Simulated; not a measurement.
Input:

KAsH2O4:
Space group Fdd2 (No. 43); a = 10.7601 Å, b = 10.8948 Å, c = 7.1247 Å, α = β = γ = 90.00°

```
atom  site  symmetry       x       y       z
----  ----  --------  ------  ------  ------
K       8a       ..2  0.0000  0.0000  0.5022
H      16b         1  0.1885  0.0293  0.1233
As      8a       ..2  0.2500  0.2500  0.2324
O      16b         1  0.1287  0.2121  0.3820
O      16b         1  0.2883  0.1261  0.1093
```
(The calculation used a cell of 16 atoms; values per cell refer to that cell.)

This is the r²SCAN-relaxed structure.

Q: All from the unnamed program at the r²SCAN level (PAW), unless another level is named. Predict the Bader charges.

A: K +0.89, H +0.66, As +2.80, O -1.26 to -1.24 e.

The workflow started from a Materials Project entry (that database holds measured and hypothetical structures alike); the Crystallography Open Database copy checked does not list it. Whether it is the stable phase at ambient conditions was not checked. Symmetry was held in the r²SCAN relaxation; its stability against distortions is not shown here.

Potentials: the later of the program's two PAW sets.
